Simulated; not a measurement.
Data:

FePt:
```xyz
2
Lattice="2.6884 0.0000 0.0000 0.0000 2.6884 0.0000 0.0000 0.0000 3.7130" Properties=species:S:1:pos:R:3 pbc="T T T"
Fe     0.0000     0.0000     0.0000
Pt     1.3442     1.3442     1.8565
```
The run is spin-polarised.

This is the PBEsol-relaxed structure.

### Question
All from plane-wave PAW PBEsol, unless another level is named. Give the magnetic order.

### Answer
ferromagnetic.

Space group P4/mmm (L1₀ or tetragonal B2). Symmetry was held in the PBEsol relaxation. Spin order of the final state: ferromagnetic, chosen from 5 collinear starts compared on coarse meshes (ties went to the first, and starts can fall back to one state), not a proven ground state: on those meshes the layered antiferromagnet, q = (0 0 1)/2, was nearly degenerate with it and marginally lower. Textbook magnetic order: ferromagnetic. Scalar-relativistic: spin–orbit coupling is off unless named, which matters more the heavier the elements.

Potentials: the later of the program's two PAW sets.
